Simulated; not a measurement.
# Data sheet: NaCuO2 (DFT)

NaCuO2:
```yaml
crystal:
  lattice:
    - [3.19397, 1.36458, 0.00000]
    - [-3.19397, 1.36458, 0.00000]
    - [-3.10713, 0.00000, 5.22241]
  atoms:
    - { symbol: Na, position: [0.00000, 0.00000, 0.50000] }
    - { symbol: Cu, position: [0.00000, 0.00000, 0.00000] }
    - { symbol: O, position: [0.56814, 0.43186, 0.22702] }
    - { symbol: O, position: [0.43186, 0.56814, 0.77298] }
```

Space group C2/m (No. 12); conventional cell a = 6.388 Å, b = 2.729 Å, c = 6.077 Å, α = 90.00°, β = 120.75°, γ = 90.00°.

Method: DFT-r²SCAN with PAW potentials. Geometry: relaxed at this level of theory. Other levels are named where they apply.

Cell and energy:

```yaml
volume_per_atom: 11.38 Å³
density: 4.32 g/cm³
Formation energy from the elements (no fitted shifts): -1.14 eV/atom
```

Electronic structure:

```yaml
band_gap: 0.86 eV (indirect)
valence_band_maximum: at A (k = 0.000, 0.000, 0.500 in fractions of the reciprocal vectors)
conduction_band_minimum: on the D2–A line, 50 % of the way from D2 (k = 0.138, 0.138, -0.500 in fractions of the reciprocal vectors) (2 equivalent valleys)
smallest_direct_gap_on_the_standard_path: 1.31 eV
electron_effective_mass: 0.48, 0.78, 4.4 mₑ (principal values)
hole_effective_mass: 1.7, 2.9, 10 mₑ (principal values)
HSE06 gap on the r²SCAN cell: 2.52 eV
```

Mechanics:

```yaml
Bulk modulus (Birch–Murnaghan fit): 568 kbar
Pressure derivative B′: 4.0
Elastic constants (relaxed ions, GPa): C11 = 77.4, C22 = 330, C33 = 159, C12 = 30.6, C13 = 42.5, C23 = 61.2, C44 = 52.0, C55 = 24.8, C66 = 23.7, C15 = -13.4, C25 = -8.2, C35 = -28.6, C46 = -21.1
mechanical_stability: stable (all eigenvalues of C positive)
hill_bulk_and_shear_moduli: 74.0 and 37.4 GPa
Young's modulus: 96.1 GPa
Poisson's ratio: 0.28
debye_temperature_from_the_elastic_constants: 434 K
```

Dielectric response:

```yaml
Electronic dielectric constant ε∞ (DFPT): 2.84 (xx), 8.25 (yy), 3.97 (zz)
Static dielectric constant ε0 (ions relaxed, cell fixed): 4.78 (xx), 13.0 (yy), 6.30 (zz)
Born charges (a third of the trace): Na +1.18, Cu +1.97, O -1.58 e
```

Phonons:

```yaml
Highest zone-centre frequency (without LO–TO term): 675 cm⁻¹
zone_centre_stability: no imaginary mode at Γ
```

Charges:

```yaml
bader_charges: Na +0.88, Cu +1.26, O -1.07 e
```

The workflow started from a Materials Project entry (that database holds measured and hypothetical structures alike); the Crystallography Open Database files this formula in space group No. 12, but the cells were not matched. Its standing as an ambient phase is unchecked. The cell was relaxed with r²SCAN under the symmetry of its start. The run is not spin-polarised. No Hubbard U is applied. The references are the lowest solids computed at this level, not always the standard phases (solids in place of the gases).

Potentials: the later of the program's two PAW sets.
